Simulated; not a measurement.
### Question
Ga2Cu in space group P4/mmm (No. 123; Ga on 2h, Cu on 1a) is relaxed with PBE in a plane-wave PAW code. What lattice parameters of the conventional cell result?

### Answer
a = 2.856 Å, c = 5.854 Å.

### Question
Give the free coordinates with the occupied sites.

### Answer
In one choice of origin and axes:

| atom | site | symmetry | x | y | z |
|---|---|---|---|---|---|
| Ga | 2h | 4mm | 0.5000 | 0.5000 | 0.2838 |
| Cu | 1a | 4/mmm | 0.0000 | 0.0000 | 0.0000 |

The first step of the workflow began from a Materials Project structure, measured or hypothetical; the Crystallography Open Database files this formula in space group No. 123, but the cells were not matched. Its standing as an ambient phase is unchecked. The PBE relaxation kept the symmetry of its start; its stability against distortions is not shown here. The run is not spin-polarised. Axis ratios of metals converge slowly with the k-mesh, so a and c are less sure than the volume.

Potentials: the later of the program's two PAW sets.
